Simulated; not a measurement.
NaBr (rock salt) was relaxed and computed twice (plane waves, PAW), once with PBE and once with PBEsol.

```
                                                                         run 1                                                                      run 2
------------------------------------  ----------------------------------------  -------------------------------------------------------------------------
cell                                  a = b = c = 6.0352 Å, α = β = γ = 90.00°  a = 5.927 Å, b = 5.927 Å, c = 5.927 Å, α = 90.00°, β = 90.00°, γ = 90.00°
gap (eV)                                                                  4.07                                                                       4.07
ΔH_f (eV/atom)                                                           -1.58                                                                      -1.56
B₀ by P(V) fit (GPa)                                                      19.4                                                                       21.5
K_Hill (GPa)                                                              19.4                                                                       21.5
G_Hill (GPa)                                                              11.3                                                                       12.2
ε∞                                                                        2.83                                                                       2.94
ε0                                                                        7.24                                                                       6.55
highest Γ mode, no LO–TO term (cm⁻¹)                                       122                                                                        136
electron conductivity mass (mₑ)                                           0.32                                                                       0.31
Θ_D (K)                                                                    209                                                                        215
```

Problem. Which run used which functional?

Solution. Run 1 is PBE, run 2 is PBEsol.

All cells were relaxed under the symmetry of their starts (and spin orders); stability against distortions was not tested throughout. Spin–orbit coupling is left out wherever it is not named.

Potentials: the later of the program's two PAW sets.

The program is a plane-wave DFT code.

Formation energies count from the lowest solids of the elements computed at the same level, not from gases.
